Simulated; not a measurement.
**Data sheet: AlGa3N4 (DFT)**

AlGa3N4:
```
AlGa3N4
1.0
    4.46763     0.00000     0.00000
    0.00000     4.46763     0.00000
    0.00000     0.00000     4.46763
Al Ga N
1 3 4
Cartesian
  0.00000   0.00000   0.00000
  2.23381   2.23381   0.00000
  0.00000   2.23381   2.23381
  2.23381   0.00000   2.23381
  3.37320   3.37320   1.09443
  3.37320   1.09443   3.37320
  1.09443   1.09443   1.09443
  1.09443   3.37320   3.37320
```

Space group P-43m (No. 215); conventional cell a = b = c = 4.468 Å, α = β = γ = 90.00°.

Method: PBEsol in a plane-wave PAW code. Geometry: relaxed at this level of theory. Other levels are named where they apply.

### Cell and energy

| Item | Result |
|---|---|
| Volume per atom | 11.15 Å³ |
| Density | 5.44 g/cm³ |
| Formation energy from the elements (no fitted shifts) | -0.79 eV/atom |

### Electronic structure

| Quantity | Result |
|---|---|
| Band gap | 2.29 eV (direct) |
| Valence-band maximum | at Γ |
| Conduction-band minimum | at Γ |
| Electron effective mass | 0.21 mₑ (isotropic) |
| Electron effective mass with spin–orbit coupling | 0.21 mₑ (isotropic) |
| Hole effective mass, band 1 of 3 at the edge | 1.1 along [100], 19 along [110], 3.0 along [111] (mₑ) |
| Hole effective mass, band 2 of 3 at the edge | 1.1 along [100], 1.1 along [110], 3.0 along [111] (mₑ) |
| Hole effective mass, band 3 of 3 at the edge | 0.21 along [100], 0.18 along [110], 0.17 along [111] (mₑ) |
| HSE06 gap on the PBEsol cell | 3.62 eV |
| Gap with spin–orbit coupling | 2.28 eV |

### Mechanics

| Item | Result |
|---|---|
| Elastic constants (relaxed ions, GPa) | C11 = 275, C12 = 150, C44 = 157 |
| Mechanical stability | stable (all eigenvalues of C positive) |
| Hill bulk and shear moduli | 192 and 108 GPa |
| Young's modulus | 273 GPa |
| Poisson's ratio | 0.26 |
| Debye temperature from the elastic constants | 661 K |
| Piezoelectric stress constants (proper, relaxed ions, C/m²) | e14 = e25 = e36 = 0.42 |

### Dielectric response

| Property | Value |
|---|---|
| Electronic dielectric constant ε∞ (DFPT) | 5.57 |
| Static dielectric constant ε0 (ions relaxed, cell fixed) | 9.92 |
| Born charges (a third of the trace) | Al +2.56, Ga +2.63, N -2.61 e |
| Largest static χ(2) component | 7.0 pm/V |

### Phonons

| Property | Value |
|---|---|
| Highest zone-centre frequency (without LO–TO term) | 692 cm⁻¹ |
| Zone-centre stability | no imaginary mode at Γ |

The first step of the workflow began from a Materials Project structure, measured or hypothetical; the Crystallography Open Database copy checked does not list it. With Al and Ga taken as one species the cell has the higher symmetry F-43m, so it may be an ordered model of a mixed-site phase. Its standing as an ambient phase is unchecked. The cell was relaxed with PBEsol under the symmetry of its start. Signs of piezoelectric constants follow the polarity of the cell as given. The references are the lowest solids computed at this level, not always the standard phases (solids in place of the gases). Spin–orbit coupling is left out wherever it is not named.

Potentials: the later of the program's two PAW sets.
